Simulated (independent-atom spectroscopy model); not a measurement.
Ion backscattering of ScHg₃

Material: ScHg₃, density 12.84 g/cm³ (from a cell in the Crystallography Open Database). Calculated for a thin film: kinematic factor at the mean atomic weight, Rutherford cross section in the laboratory frame with L'Ecuyer screening, area = atoms × cross section. Energy loss, isotope splitting and nuclear resonances are left out, resolution is ideal, and atoms about as light as the ion give no peak.

Conditions: 0.3 MeV ¹H ions, scattering angle 170°.

```
energy (keV)  assignment  relative intensity  kinematic factor  cross section (b/sr)
       274.5          Sc                 2.4            0.9149                  6.38
       294.1          Hg               100.0            0.9803                  88.3
```
